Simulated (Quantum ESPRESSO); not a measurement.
**Band energies of MoSe2 monolayer**

```
CELL_PARAMETERS angstrom
      3.26840     0.00000     0.00000
     -1.63420     2.83052     0.00000
      0.00000     0.00000    16.30000
ATOMIC_POSITIONS crystal
  Se 0.00000 0.00000 0.89797
  Se 0.00000 0.00000 0.10203
  Mo 0.33333 0.66667 0.00000
```

PBEsol (Quantum ESPRESSO, PseudoDojo norm-conserving, 86 Ry, with spin-orbit coupling); path ΓMKΓ; energies in eV from the valence-band maximum.

```
k (1/Å)  point  band 46  band 47  band 48  band 49  band 50  band 51  band 52  band 53
-------  -----  -------  -------  -------  -------  -------  -------  -------  -------
0.00         Γ    -0.42     2.76     2.76     3.03     3.03     3.04     3.04     3.27
0.22              -0.46     2.49     2.49     2.54     2.54     2.95     2.95     3.13
0.44              -0.72     1.86     1.86     2.34     2.34     2.49     2.49     3.52
0.67              -1.08     1.80     1.80     2.09     2.09     2.81     2.81     3.86
0.89              -0.80     1.92     1.92     2.11     2.11     3.33     3.33     4.03
1.11         M    -0.66     1.92     1.92     2.33     2.33     3.52     3.52     4.08
1.22              -0.45     1.92     1.94     2.32     2.39     3.57     3.59     3.89
1.43              -0.27     1.84     1.86     2.56     2.69     3.01     3.03     4.00
1.64              -0.06     1.55     1.56     2.53     2.54     2.97     3.11     4.39
1.75         K     0.00     1.48     1.50     2.48     2.49     3.05     3.19     4.45
1.85              -0.06     1.55     1.56     2.51     2.52     2.96     3.10     4.41
2.15              -0.54     1.74     1.79     2.29     2.34     2.55     2.60     4.10
2.34              -0.73     1.51     1.54     2.19     2.22     2.30     2.39     3.96
2.54              -0.74     1.72     1.76     2.12     2.19     2.30     2.36     3.67
2.74              -0.50     2.26     2.29     2.31     2.35     2.76     2.79     3.26
3.03         Γ    -0.42     2.76     2.76     3.03     3.03     3.04     3.04     3.27
```

The PBEsol gap is direct, 1.48 eV at K. The valence-band maximum lies 5.26 eV below the vacuum level.

Geometry relaxed with PBEsol.
